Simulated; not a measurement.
Q: In2Au (fluorite or antifluorite type, Fm-3m) is relaxed with DFT-r²SCAN with PAW potentials. What lattice parameters of the conventional cell result?

A: a = 6.569 Å.

The first step of the workflow began from a Materials Project structure, measured or hypothetical; the Crystallography Open Database files this formula in space group No. 225, but the cells were not matched. Its standing as an ambient phase is unchecked. The cell was relaxed with r²SCAN under the symmetry of its start; whether a distortion lowers the energy is not shown. Spin–orbit coupling is left out wherever it is not named.

Potentials: the later of the program's two PAW sets.
